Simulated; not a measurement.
**ThSb in the CsCl-type structure**

Computed with an electronic-structure code (plane waves, PAW, 420 eV cutoff): PBEsol, scalar-relativistic, no spin polarisation, 8×8×8 k-mesh, Gaussian smearing of 0.05 eV; PAW files: the program's generated set soft_2.

Space group Pm-3m (No. 221). a = 3.809 Å, b = 3.809 Å, c = 3.809 Å, α = 90.00°, β = 90.00°, γ = 90.00°
```json
{"atom": "Th", "site": "1a", "symmetry": "m-3m", "x": "0.0000", "y": "0.0000", "z": "0.0000"}
{"atom": "Sb", "site": "1b", "symmetry": "m-3m", "x": "0.5000", "y": "0.5000", "z": "0.5000"}
```

The start was a prototype's sites filled with these elements. The Crystallography Open Database lists the compound in space group Fm-3m (rock salt), so this is a trial structure.

The cell is relaxed to zero pressure at this level.

The run used a cell of 2 atoms; the mesh refers to it.

* Volume: 27.63 Å³/atom
* Band gap: zero (metallic)
* Formation energy from the elements (0 K, uncorrected): -0.85 eV/atom
* Pressure derivative B0′: 4.1

**Question.** Fill in the bulk modulus (Birch–Murnaghan) (PBEsol).

**Answer.** 92 GPa.

**Question.** What does PBEsol give for the density of states at the Fermi level?

**Answer.** 1.1 states/(eV·atom).

**Question.** Estimate the f electrons (orthogonalised atomic orbitals) at this level of theory (PBEsol).

**Answer.** Th 0.55.

With 27 valence electrons in the calculation's cell and no magnetic order, the bands, two electrons each, can't all be full or empty: band theory demands a metal. (Only strong correlation, outside this picture, could make a Mott insulator of it.) A formal count (Th⁴⁺, Sb³⁻) leaves 1 electron a formula unit beyond the anions' closed shells. It goes into the bands above the anion p states, which fits the metal found.

Spin–orbit coupling, which matters for such heavy elements, is left out. Spin polarisation wasn't tried.

Time and hardware: 5 of the runs behind this (PBEsol single point; inputs of 2 atoms) took 0.95 to 2.6 s of wall time each (median 0.98 s), on 4 threads (processor not recorded). The program was a development build.
